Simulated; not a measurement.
GaP:
```xyz
2
Lattice="0.0000 2.6956 2.6956 2.6956 0.0000 2.6956 2.6956 2.6956 0.0000" Properties=species:S:1:pos:R:3 pbc="T T T"
P      4.0434     4.0434     4.0434
Ga     0.0000     0.0000     0.0000
```

Tensor components refer to the Cartesian frame of this cell.

Task: Give the high-frequency dielectric tensor and the Born effective charge tensors of the independent atoms from DFPT, DFT-LDA with PAW potentials.

Result: 
ε∞:
```
10.6  0.00  0.00
0.00  10.6  0.00
0.00  0.00  10.6
```
Z* of atom 1 (P), rows: field, columns: displacement, in e:
```
-2.05   0.00   0.00
 0.00  -2.05   0.00
 0.00   0.00  -2.05
```
Z* of atom 2 (Ga), rows: field, columns: displacement, in e:
```
2.05  0.00  0.00
0.00  2.05  0.00
0.00  0.00  2.05
```

Space group F-43m (zinc blende). The cell was relaxed with LDA under the symmetry of its start; phonons on a q-mesh show no instability. Spin–orbit coupling is left out wherever it is not named.

Potentials: the later of the program's two PAW sets.
